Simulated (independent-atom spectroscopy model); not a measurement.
# X-ray reflectivity of CeO₂ / Bi₂Se₃ / ZnO / TiO₂ / InP

Model calculation of the specular X-ray reflectivity by Parratt recursion with Névot-Croce roughness and Henke factors; no beam divergence or background; θ is the grazing angle of incidence, not 2θ. Photon energy 8047.8 eV; layers from the top.

```
 layer  density (g/cm³)  thickness (nm)  roughness of its top (nm)
  CeO₂             6.75             3.4                       0.14
Bi₂Se₃             6.19            45.5                       0.96
   ZnO             5.33            19.9                       0.81
  TiO₂             4.06            11.2                       0.25
   InP             4.81       substrate                       0.39
```

```
θ (°)  log₁₀ R
 0.06    -0.02
 0.07    -0.02
 0.08    -0.03
 0.09    -0.03
  0.1    -0.04
 0.11    -0.04
 0.12    -0.04
 0.13    -0.05
 0.14    -0.05
 0.15    -0.06
 0.16    -0.06
 0.17    -0.07
 0.18    -0.07
 0.19    -0.08
  0.2    -0.08
 0.21    -0.09
 0.22    -0.10
 0.23    -0.10
 0.24    -0.11
 0.25    -0.12
 0.26    -0.13
 0.27    -0.15
 0.28    -0.17
 0.29    -0.19
  0.3    -0.22
 0.31    -0.28
 0.32    -0.37
 0.33    -0.50
 0.34    -0.65
 0.35    -0.72
 0.36    -0.81
 0.37    -0.98
 0.38    -0.99
 0.39    -1.01
  0.4    -1.13
 0.41    -1.22
 0.42    -1.21
 0.43    -1.27
 0.44    -1.38
 0.45    -1.42
 0.46    -1.40
 0.47    -1.41
 0.48    -1.51
 0.49    -1.61
  0.5    -1.65
 0.51    -1.63
 0.52    -1.62
 0.53    -1.65
 0.54    -1.74
 0.55    -1.83
 0.56    -1.86
 0.57    -1.83
 0.58    -1.83
 0.59    -1.88
  0.6    -1.98
 0.61    -2.01
 0.62    -1.98
 0.63    -1.96
 0.64    -2.03
 0.65    -2.16
```

The reflectivity stays below one half from 0.32° on. Away from its ends the grid shows 4 minima deeper than 0.02 in log₁₀ R, and log₁₀ R is -2.2 at 0.65°.
